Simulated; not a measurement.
ZrO$_{2}$:
```cif
data_O4Zr2
_chemical_formula_sum 'Zr2 O4'
_space_group_name_H-M_alt 'P42/nmc :1'
_space_group_IT_number 137
_space_group_name_Hall 'P 4n 2n -1n'
_cell_length_a 3.60107
_cell_length_b 3.60107
_cell_length_c 5.22998
_cell_angle_alpha 90.000
_cell_angle_beta 90.000
_cell_angle_gamma 90.000
loop_
_space_group_symop_operation_xyz
  'x, y, z'
  '-y+1/2, x+1/2, z+1/2'
  '-x, -y, z'
  'y+1/2, -x+1/2, z+1/2'
  'x+1/2, -y+1/2, -z+1/2'
  '-y, -x, -z'
  '-x+1/2, y+1/2, -z+1/2'
  'y, x, -z'
  '-x+1/2, -y+1/2, -z+1/2'
  'y, -x, -z'
  'x+1/2, y+1/2, -z+1/2'
  '-y, x, -z'
  '-x, y, z'
  'y+1/2, x+1/2, z+1/2'
  'x, -y, z'
  '-y+1/2, -x+1/2, z+1/2'
loop_
_atom_site_label
_atom_site_type_symbol
_atom_site_symmetry_multiplicity
_atom_site_Wyckoff_symbol
_atom_site_fract_x
_atom_site_fract_y
_atom_site_fract_z
_atom_site_occupancy
Zr1 Zr 2 a 0.00000 0.00000 0.00000 1
O1 O 4 d 0.50000 0.00000 0.19637 1
```

Relaxed at zero pressure with plane-wave PAW r²SCAN.

Task: The volume is lowered by 3 % and shape and atoms relax at that volume. What pressure results, and how do the axes share the change?

Result: 6.0 GPa; a -0.8 %, b -0.8 %, c -1.5 %; the energy rises by 6 meV/atom.

Task: The gap sampled on the k-mesh is 4.61 eV before. And after?

Result: 4.64 eV.

Task: Give the new structure.

Result: 
Space group P4₂/nmc, origin choice 1 (No. 137); a = 3.573 Å, b = 3.573 Å, c = 5.152 Å, α = 90.00°, β = 90.00°, γ = 90.00°

```csv
atom,site,symmetry,x,y,z
Zr,2a,-4m2,0.0000,0.0000,0.0000
O,4d,2mm.,0.5000,0.0000,0.2033
```

The phase is kept; no other phase was compared at this pressure.

Space group P4_2/nmc. This is a known high-temperature phase of the composition, computed here at zero temperature, first at zero pressure and then compressed. Symmetry was held in the r²SCAN relaxation; whether a distortion lowers the energy is not shown. No spin polarisation was allowed. Spin–orbit coupling is left out wherever it is not named.

Potentials: the earlier of the program's two PAW sets. The files were generated under PBE; for other functionals the program regenerates the frozen cores, and for LDA and PBEsol the local potential too.
